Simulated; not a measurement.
Given:

ZnSe:
```xyz
2
Lattice="0.0000 2.8330 2.8330 2.8330 0.0000 2.8330 2.8330 2.8330 0.0000" Properties=species:S:1:pos:R:3 pbc="T T T"
Zn     0.0000     0.0000     0.0000
Se     1.4165     1.4165     1.4165
```

This is the r²SCAN-relaxed structure.

Q: All from plane-wave PAW r²SCAN, unless another level is named. Estimate the static dielectric constant ε0 (ions relaxed, cell fixed).

A: 9.47.

Q: Predict the electronic dielectric constant ε∞ (DFPT).

A: 6.39.

Q: Give the Bader charges.

A: Zn +0.84, Se -0.84 e.

Space group F-43m (zinc blende). The r²SCAN relaxation kept the symmetry of its start; phonons on a q-mesh show no instability. Spin–orbit coupling is left out wherever it is not named.

Potentials: the earlier of the program's two PAW sets. The files were generated under PBE; for other functionals the program regenerates the frozen cores, and for LDA and PBEsol the local potential too.
